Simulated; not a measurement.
**Relaxing RaRh (CsCl-type structure)**

Method: PBE, scalar-relativistic; no spin polarisation; PAW, 600 eV, 8×8×8 k-mesh, Gaussian smearing of 0.05 eV; PAW files: the program's generated set soft_2.

The structure was built from a prototype; whether the compound forms in it isn't claimed.

The start:

```xyz
2
Lattice="4.2621 0.0000 0.0000 0.0000 4.2621 0.0000 0.0000 0.0000 4.2621" Properties=species:S:1:pos:R:3 pbc="T T T"
Ra    0.0000    0.0000    0.0000
Rh    2.1311    2.1311    2.1311
```

The steps in volume:

```csv
run,level,k-mesh,kind,V (Å³/atom),P (GPa),E − E(final) (meV/atom),gap on the mesh (eV)
1,PBE,8×8×8,fixed cell,38.71,-6.2,219.2,metal
2,PBE,8×8×8,fixed cell,37.12,-5.8,159.7,metal
3,PBE,8×8×8,fixed cell,35.27,-5.2,95.5,metal
4,PBE,8×8×8,fixed cell,33.50,-4.5,41.7,metal
5,PBE,8×8×8,fixed cell,31.83,-3.4,0.0,metal
```

At this volume the pressure is -3.4 GPa, so the search was stopped short, and this level's equilibrium lies at a smaller volume.

The final structure (symmetry read at 0.01 Å). Symmetry: Pm-3m, No. 221, cubic system. Conventional cell: a = 3.993 Å, b = 3.993 Å, c = 3.993 Å, α = 90.00°, β = 90.00°, γ = 90.00°. Ra (site symmetry m-3m) is surrounded by 8 Rh at 3.46 Å. Rh (site symmetry m-3m) is surrounded by 8 Ra at 3.46 Å. (Shells end 15 % past the nearest neighbour.)

- At the final geometry the gap, band path included, is zero (metallic).
- The runs in the table took roughly 0.7 core-minutes.

**Reading the result.**

The calculation's cell holds 37 valence electrons, an odd number. Without magnetic order each band takes two, so one stays part-filled and the crystal must be a metal. (Only strong correlation, outside this picture, could make a Mott insulator of it.)

No spin–orbit coupling, a notable omission for heavy elements.
